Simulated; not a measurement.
Ta2H2NO2:
```
CELL_PARAMETERS angstrom
      2.92753     0.00000     0.00000
     -1.46376     2.53531     0.00000
      0.00000     0.00000    42.00000
ATOMIC_POSITIONS crystal
  H  0.33333 0.66667 0.40800
  O  0.33333 0.66667 0.43148
  Ta 0.66667 0.33333 0.46602
  N  0.00000 0.00000 0.50000
  Ta 0.33333 0.66667 0.53398
  O  0.66667 0.33333 0.56852
  H  0.66667 0.33333 0.59200
```
The layer is periodic in x and y and isolated along z.

Relaxed with PBE. Special points in fractions of this cell's reciprocal vectors: Γ (0.000, 0.000, 0.000); M (0.500, 0.000, 0.000); K (0.333, 0.333, 0.000).

**Question.** List the band energies nearest the Fermi level at these points for PBE with spin–orbit coupling in a plane-wave PAW code.

**Answer.** In eV from the Fermi level; about four levels below and three above (degenerate sets whole), none deeper than 8.9 eV; … stands for higher levels left out; points with the same levels are listed once.

| k | below | above |
|---|---|---|
| Γ | -0.18 -0.18 -0.11 -0.11 | 0.04 0.04 0.91 0.91 |
| M | -4.11 -4.11 -1.52 -1.52 | … |
| K | -6.15 -6.15 -0.29 -0.29 | 0.17 0.17 0.39 0.39 |

Space group P-3m1 (M2XT2 MXene (fcc sites)-type). The layer was typed in or built on a layer type; whether it exists free-standing was not checked. The cell was relaxed with PBE under the symmetry of its start; its stability against distortions is not shown here. The workflow began spin-polarised and lost its moments.

Potentials: the later of the program's two PAW sets.
